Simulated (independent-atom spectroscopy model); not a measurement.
**X-ray reflectivity of ZrO₂ / InP**

Simulated: specular X-ray reflectivity by Parratt recursion with Névot-Croce roughness and Henke factors; no beam divergence or background; θ is the grazing angle of incidence, not 2θ. Photon energy 17479.3 eV; layers from the top.

| layer | density (g/cm³) | thickness (nm) | roughness of its top (nm) |
| --- | --- | --- | --- |
| ZrO₂ | 5.03 | 3.32 | 0.62 |
| InP | 4.81 | substrate | 0.56 |

(θ (°), log₁₀ R): (0.100, -0.01), (0.150, -0.75), (0.200, -1.61), (0.250, -2.13), (0.300, -2.53), (0.350, -2.89), (0.400, -3.21), (0.450, -3.51), (0.500, -3.79), (0.550, -4.06), (0.600, -4.32), (0.650, -4.55), (0.700, -4.78), (0.750, -5.00), (0.800, -5.22), (0.850, -5.44), (0.900, -5.68), (0.950, -5.92), (1.000, -6.18), (1.050, -6.45), (1.100, -6.73), (1.150, -7.01), (1.200, -7.28), (1.250, -7.54), (1.300, -7.79), (1.350, -8.04), (1.400, -8.30), (1.450, -8.56), (1.500, -8.85)

The reflectivity stays below one half from 0.15° on. Away from its ends the grid shows no minima deeper than 0.02 in log₁₀ R, and log₁₀ R is -8.8 at 1.5°.
